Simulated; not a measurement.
Input:

Input:
```yaml
crystal:
  lattice:
    - [4.9148162694, 0.0, 0.0]
    - [0.0, 4.9148162694, 0.0]
    - [0.0, 0.0, 4.9148162694]
  atoms:
    - { symbol: Al, position: [0.5, 0.5, 0.5] }
    - { symbol: Si, position: [0.0, 0.0, 0.0] }
    - { symbol: Mo, position: [0.0, 0.5, 0.7520065814] }
    - { symbol: Mo, position: [0.0, 0.5, 0.2479934186] }
    - { symbol: Mo, position: [0.7520065814, 0.0, 0.5] }
    - { symbol: Mo, position: [0.2479934186, 0.0, 0.5] }
    - { symbol: Mo, position: [0.5, 0.7520065814, 0.0] }
    - { symbol: Mo, position: [0.5, 0.2479934186, 0.0] }
kpoints:
  mp_grid: { grid: [8, 8, 8] }
  band_path:
    path:
      - [[0.0, 0.0, 0.0], [0.0, 0.5, 0.0], [0.5, 0.5, 0.0], [0.0, 0.0, 0.0], [0.5, 0.5, 0.5], [0.0, 0.5, 0.0]]  # Γ-X-M-Γ-R-X
      - [[0.5, 0.5, 0.5], [0.5, 0.5, 0.0], [0.5, 0.0, 0.0]]  # R-M-X_1
    npoints: 16
hamiltonian:
  xc: r2scan
  pseudopotentials: { paw: { folder: ./paw }, kind: paw }
scf:
  n_extra_bands: 16
  convergence: { dr2_threshold: 0.0000000001 }
  occupations: { method: gaussian, width: 0.05 }
checkpoint: { write: metal.run }
output:
  forces: true
  stress: true
  eigenvalues: true
  cutoff_correction: 700 eV
  dos:
    e_range: [-15.0, 12.0]
    de: 0.05
    nscf_kmesh: { grid: [13, 13, 13] }
    projected: { site_lists: { cell: [Al, Mo, Si] } }
```

Output (shortened):

```
Pseudopotential: Al, paw, valence charge 3
Pseudopotential: Si, paw, valence charge 4
Pseudopotential: Mo, paw, valence charge 14
Functional definition: r2SCAN
Crystal: 8 atoms, lattice volume = 118.719 Å³
Basis set: ecut = 500 eV, 2969 PW (Γ), exchange–correlation on 144×144×144 points (64 copies of the dense FFT grid, shifted against one another)
Bands: 62, of which v1, the nominal top of the filled ones, is band 46 counted from 1 (45 counted from 0)
Symmetry: 24 space group operations
Space group: Pm-3 (ITA 200), of the structure as read, at distance tolerance 4.9e-5 Å
k-points: 45 of 512
SCF iter   1: F=—  HF=-30991.221535 eV  |F-HF|=—  |Δ(HF+E_count)|=         —  Δρ=9.85e-2  dr2=1.42e1  dr2_τ=4.11e-1  ethr=3.10e-3  ⟨swp⟩=5.9  Hψ=10362  notcnv=0  defer=12
preconditioner: auto → Kerker (q_TF=auto, 2.610 Å⁻¹)
SCF iter   2: F=—  HF=-30988.101854 eV  |F-HF|=—  |Δ(HF+E_count)|=    3.12e0  Δρ=5.01e-2  dr2=3.28e0  dr2_τ=1.85e-1  ethr=3.10e-3  ⟨swp⟩=2.1  Hψ=5297  notcnv=0  defer=447
SCF iter   3: F=—  HF=-30987.598485 eV  |F-HF|=—  |Δ(HF+E_count)|=   5.03e-1  Δρ=1.03e-2  dr2=8.29e-2  dr2_τ=7.14e-3  ethr=3.10e-3  ⟨swp⟩=3.1  Hψ=4690  notcnv=0  defer=447
SCF iter   4: F=—  HF=-30987.624726 eV  |F-HF|=—  |Δ(HF+E_count)|=   2.62e-2  Δρ=1.78e-3  dr2=3.61e-3  dr2_τ=2.18e-4  ethr=9.11e-5  ⟨swp⟩=3.1  Hψ=4581  notcnv=0  defer=442
SCF iter   5: F=—  HF=-30987.625199 eV  |F-HF|=—  |Δ(HF+E_count)|=   4.73e-4  Δρ=2.64e-4  dr2=5.21e-5  dr2_τ=1.56e-5  ethr=3.97e-6  ⟨swp⟩=2.0  Hψ=3987  notcnv=0  defer=442
SCF iter   6: F=—  HF=-30987.625195 eV  |F-HF|=—  |Δ(HF+E_count)|=   3.54e-6  Δρ=4.61e-5  dr2=2.84e-6  dr2_τ=2.11e-7  ethr=5.72e-8  ⟨swp⟩=2.0  Hψ=3307  notcnv=0  defer=442
SCF iter   7: F=—  HF=-30987.625196 eV  |F-HF|=—  |Δ(HF+E_count)|=   8.77e-7  Δρ=1.06e-5  dr2=1.63e-7  dr2_τ=1.17e-8  ethr=3.12e-9  ⟨swp⟩=2.0  Hψ=3319  notcnv=0  defer=442
SCF iter   8: F=—  HF=-30987.625196 eV  |F-HF|=—  |Δ(HF+E_count)|=   3.50e-8  Δρ=2.32e-6  dr2=7.58e-9  dr2_τ=6.42e-10  ethr=1.80e-10  ⟨swp⟩=2.0  Hψ=3313  notcnv=0  defer=442
SCF iter  10: F=-30987.625196 eV  HF=-30987.625196 eV  |F-HF|=1.09e-11  |Δ(HF+E_count)|=  5.46e-11  Δρ=5.78e-8  dr2=2.95e-12  dr2_τ=2.93e-13  ethr=1.00e-12  ⟨swp⟩=3.9  Hψ=7531  notcnv=0
SCF 1 converged in 10 iterations: F = -30987.625196 eV  dr2 = 2.95e-12
NSCF: frozen V_eff on 114 k-points
NSCF: frozen V_eff on 119 k-points
SCF converged after 10 iterations
Free energy (F): -30987.625196 eV
Harris-Foulkes:  -30987.625196 eV  (|F-HF|=1.09e-11)
Internal energy: -30987.618538 eV  (E = F + TS)
E sigma→0 (E₀):  -30987.621867 eV
Entropy (-TS):   -0.006658 eV (-0.832 meV/atom)
Estimated correction to a cutoff of 700 eV: -0.012029 eV
Fermi energy:    18.942954 eV
--- Per-component energies (eV) ---
  E_band       = -484.715242
  E_kinetic    = 2602.570933
  E_local      = -5582.602535  (includes V_loc(G=0)·N_el)
  E_nonlocal   = 922.625547
  E_hartree    = 2003.872154
  E_xc         = -1116.817491
  E_vxc        = -1561.589432  (∫ρ·V_xc dr)
  E_paw        = -20365.108656  (= ΣΔE_a)
  E_vpaw       = -975.372750  (= ΣTr[D̂ρ^β])
  E_aug_tail   = 0.000151  (compensation charges beyond the density's cutoff)
  E_vtau       = 101.908551  (kinetic-family band-sum trace: ∫τ·v_τ [+ j·A + Jᵃ·Aᵃ] dr)
  E_ewald      = -9450.694894
  E_core_change = -1.463747  (= ΣΔE_core)
  E_smearing   = -0.006658  (= −TS)
  E_closure    =  0.000000  (closes the sum)
  Σ components = -30987.625196   (vs F -30987.625196, Δ=0.00e0)
  [band-id]    e_kinetic+e_local+e_nonlocal+2·e_hartree+e_vxc+e_vpaw+e_augmentation_tail+e_vtau = -484.715227   (vs E_band -484.715242, Δ=1.57e-5)
--- Forces (eV/Å), atoms counted from 1 ---
  atom   1  Al     0.00000000     0.00000000     0.00000000
  atom   2  Si     0.00000000     0.00000000     0.00000000
  atom   3  Mo     0.00000000     0.00000000    -0.00001009
  atom   4  Mo     0.00000000     0.00000000     0.00001009
  atom   5  Mo    -0.00001009     0.00000000     0.00000000
  atom   6  Mo     0.00001009     0.00000000     0.00000000
  atom   7  Mo     0.00000000    -0.00001009     0.00000000
  atom   8  Mo     0.00000000     0.00001009     0.00000000
  max |Σ_I F_I| component: 3.09e-17 eV/Å
--- Stress (GPa, compression-positive) ---
       -0.000022       0.000000       0.000000
        0.000000      -0.000022       0.000000
        0.000000       0.000000      -0.000022
  P = ⅓ Tr σ =  0.0000 GPa ( 0.000 kbar)
--- Band table (eV; the first three rows and the last of 45) ---
  k-point 0: bands = ["-44.1536", "-44.0343", "-44.0343", "-43.6941", "-43.6941", "-43.6941", "-18.6716", "-18.6716", "-18.4626", "-17.6328", "-17.6328", "-17.6328", "-17.1291", "-17.1291", "-17.1291", "-17.0964", "-17.0964", "-17.0964", "-16.9657", …
  k-point 1: bands = ["-44.1463", "-44.0378", "-44.0248", "-43.7085", "-43.6941", "-43.6941", "-18.6685", "-18.6282", "-18.4327", "-17.6317", "-17.6286", "-17.6093", "-17.1690", "-17.1555", "-17.1234", "-17.1152", "-17.0624", "-17.0557", "-16.9744", …
  k-point 2: bands = ["-44.1276", "-44.0477", "-43.9952", "-43.7493", "-43.6941", "-43.6940", "-18.6593", "-18.5916", "-18.2557", "-17.6298", "-17.6185", "-17.5450", "-17.2110", "-17.1775", "-17.1693", "-17.1072", "-17.0199", "-17.0187", "-16.9973", …
  k-point 44: bands = ["-43.9034", "-43.9034", "-43.9034", "-43.8716", "-43.8716", "-43.8716", "-17.6108", "-17.6108", "-17.6108", "-17.5711", "-17.4991", "-17.4853", "-17.4853", "-17.4853", "-17.1537", "-17.1537", "-17.1537", "-17.1090", "-17.1090", …
```

Cost: very roughly 3 core-minutes on shared cores.

The workflow started from a Materials Project entry (that database holds measured and hypothetical structures alike); the Crystallography Open Database copy checked does not list it. With Al and Si taken as one species the cell has the higher symmetry Pm-3n, so it may be an ordered model of a mixed-site phase. Its standing as an ambient phase is unchecked. Symmetry was held in the r²SCAN relaxation; its stability against distortions is not shown here. No spin polarisation was allowed. Spin–orbit coupling is left out wherever it is not named.

Potentials: the earlier of the program's two PAW sets. The files were generated under PBE; for other functionals the program regenerates the frozen cores, and for LDA and PBEsol the local potential too.

The program is a plane-wave DFT code.
